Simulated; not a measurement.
## La3MgTi4O12: field gradients at two levels of theory

Cell: a Materials Project structure (computed, not necessarily an observed phase).

Space group Amm2 (No. 38); a = 7.9319, b = 7.8130, c = 7.7886 Å.

```csv
site,Wyckoff,site symmetry,x,y,z
La1,2b,mm2,0.5000,0.0000,0.7705
La2,2a,mm2,0.0000,0.0000,0.7381
La3,2b,mm2,0.5000,0.0000,0.2628
Mg,2a,mm2,0.0000,0.0000,0.2312
Ti,8f,1,0.2434,0.7509,0.4995
O9,4c,.m.,0.3003,0.0000,0.0353
O11,8f,1,0.2520,0.8025,0.7488
O13,4d,m..,0.0000,0.6899,0.5309
O14,4e,m..,0.5000,0.7956,0.4975
O17,4c,.m.,0.1876,0.0000,0.4352
```

One atom of each set is listed; the run and its k-mesh use a cell of 20 atoms with edges of 7.93, 5.52, 5.52 Å.

First run. Method: Kohn–Sham DFT, PBE, plane waves and PAW, scalar-relativistic, 420 eV cutoff, Γ-centred 4×6×6 k-points, Fermi–Dirac smearing 0.05 eV.

```tsv
site	V_zz (10²¹ V/m²)	η
La1	-13.12	0.23
La2	-11.56	0.64
La3	-22.2	0.71
Mg	-1.98	0.14
Ti	-2.41	0.47
O9	1.33	0.95
O11	-1.37	0.64
O13	0.78	0.69
O14	0.96	0.81
O17	-0.36	0.85
```

Second run. The same atoms and settings, except that the functional is r2SCAN and the cutoff is 500 eV.

Task: What does the second run give?

Result: 

| site | V_zz | η | change of V_zz |
| --- | --- | --- | --- |
| La1 | -13.50 | 0.24 | -0.38 |
| La2 | -11.84 | 0.68 | -0.28 |
| La3 | -22.9 | 0.72 | -0.72 |
| Mg | -1.97 | 0.13 | +0.01 |
| Ti | -2.44 | 0.53 | -0.03 |
| O9 | 1.39 | 0.93 | +0.06 |
| O11 | -1.41 | 0.59 | -0.04 |
| O13 | 0.86 | 0.67 | +0.08 |
| O14 | 0.99 | 0.79 | +0.03 |
| O17 | -0.45 | 0.66 | -0.09 |

The largest change of V_zz is on La3, from -22.2 to -22.9. In per cent, |V_zz| changes by +2 to +3 on La, +1 on Ti (all sites that start above 2). Where |V_zz| stays above 0.1, η moves most on O17, from 0.85 to 0.66.

The run finds no gap above 0.1 eV (a metal, or nearly one), so the gradients can move by 10 % or more with the k-mesh. Without spin–orbit coupling (the program notes it for La) the gradients can shift by some per cent, and by up to a factor of two, as the program warns. Semilocal functionals can leave a metal where correlation in the d or f shell opens a gap in the real compound, and that would change the values at and beside Ti.
For the second run: At this cell the principal stresses reach 5 GPa in size with r2SCAN, which can matter for small gradients.

Of two timed runs behind this (inputs of 20 atoms), the shorter needed 89 s of wall time and the longer 3.3 min, on 2 threads of Arm Neoverse V2. Launch command: `dft run input.yaml --threads 2 --pin off --max-ram 5120MiB --backend cpu --events-out ev --progress --plain --runs-dir out`. The hosts were shared with other jobs. The program was a development build.
